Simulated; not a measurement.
AlSiGeN in space group R3m (No. 160; Al on 3a, N on 3a, Ge on 3a, Si on 3a) under volume change, DFT-PBEsol with PAW potentials, shape and atoms relaxed at each volume.

| V (Å³/atom) | E − E(relaxed) (meV/atom) | P (GPa) |
|---|---|---|
| 13.014 | … | … |
| 13.443 | 16.7 | 6.64 |
| 13.872 | 3.9 | 3.01 |
| 14.301 | 0.0 | 0.00 |
| 14.730 | 3.4 | -2.51 |
| 15.159 | 13.2 | -4.77 |
| 15.588 | … | … |

Problem. Fill in the missing entries.

Solution. 
- 13.014, E − E(relaxed) (meV/atom): 40.1
- 13.014, P (GPa): 10.97
- 15.588, E − E(relaxed) (meV/atom): 28.7
- 15.588, P (GPa): -6.70

Problem. What does a third-order Birch–Murnaghan fit give for V₀, B₀ and B′?

Solution. V₀ = 14.30 Å³/atom, B₀ = 93.7 GPa, B′ = 4.5.

The start of the workflow was typed in or built on a structure type; neither database checked (COD, Materials Project) lists it. Its standing as an ambient phase is unchecked. The cell was relaxed with PBEsol under the symmetry of its start; whether a distortion lowers the energy is not shown.

Potentials: the earlier of the program's two PAW sets. The files were generated under PBE; for other functionals the program regenerates the frozen cores, and for LDA and PBEsol the local potential too.
